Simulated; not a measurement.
BaTiO$_{3}$:
```cif
data_Ba3O9Ti3
_chemical_formula_sum 'Ba3 Ti3 O9'
_space_group_name_H-M_alt 'R3m :H'
_space_group_IT_number 160
_space_group_name_Hall 'R 3 -2"'
_cell_length_a 5.57620
_cell_length_b 5.57620
_cell_length_c 6.84151
_cell_angle_alpha 90.000
_cell_angle_beta 90.000
_cell_angle_gamma 120.000
loop_
_atom_site_label
_atom_site_type_symbol
_atom_site_symmetry_multiplicity
_atom_site_Wyckoff_symbol
_atom_site_fract_x
_atom_site_fract_y
_atom_site_fract_z
_atom_site_occupancy
Ba1 Ba 3 a 0.00000 0.00000 0.99893 1
Ti1 Ti 3 a 0.00000 0.00000 0.50753 1
O1 O 9 b 0.16804 0.33608 0.32154 1
```
(The calculation used a cell of 5 atoms; values per cell refer to that cell.)

This is the LDA-relaxed structure.

Problem. All from DFT-LDA with PAW potentials, unless another level is named. Estimate the electronic dielectric constant ε∞ (DFPT).

Solution. 6.36 (xx = yy), 6.05 (zz).

Problem. Next, the static dielectric constant ε0 (ions relaxed, cell fixed)?

Solution. 108 (xx = yy), 54.1 (zz).

Problem. What about the Born charges (a third of the trace)?

Solution. Ba +2.80, Ti +6.66, O -3.15 e.

Problem. Give the largest static χ(2) component.

Solution. 42 pm/V in magnitude (zzz).

This is a known low-temperature phase of the composition, computed here at zero pressure and temperature. The LDA relaxation kept the symmetry of its start; of distortions, only those at the zone centre were tested. The run is not spin-polarised. Scalar-relativistic: spin–orbit coupling is off unless named, which matters more the heavier the elements.

Potentials: the earlier of the program's two PAW sets. The files were generated under PBE; for other functionals the program regenerates the frozen cores, and for LDA and PBEsol the local potential too.
